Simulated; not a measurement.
CsGeI3:
Space group R3m, hexagonal axes (No. 160); a = b = 8.505 Å, c = 10.860 Å, α = β = 90.00°, γ = 120.00°

| atom | site | symmetry | x | y | z |
|---|---|---|---|---|---|
| Cs | 3a | 3m | 0.0000 | 0.0000 | 0.5972 |
| Ge | 3a | 3m | 0.0000 | 0.0000 | 0.1267 |
| I | 9b | .m | 0.3287 | 0.1643 | 0.2547 |
(The calculation used a cell of 5 atoms; values per cell refer to that cell.)

This is the PBE-relaxed structure.

All from PBE in a plane-wave PAW code, unless another level is named. Give the band gap.

1.04 eV (direct).

Predict the weight of the valence-edge state by species (Voronoi cells).

I 69 %, Ge 30 %.

And the valence-band maximum?

at T.

Next, the weight of the conduction-edge state by species (Voronoi cells)?

Ge 69 %, I 31 %.

The first step of the workflow began from a Materials Project structure, measured or hypothetical; the Crystallography Open Database files this formula in space group No. 160, but the cells were not matched. Whether it is the stable phase at ambient conditions was not checked. The cell was relaxed with PBE under the symmetry of its start; whether a distortion lowers the energy is not shown. Spin–orbit coupling is left out wherever it is not named.

Potentials: the later of the program's two PAW sets.
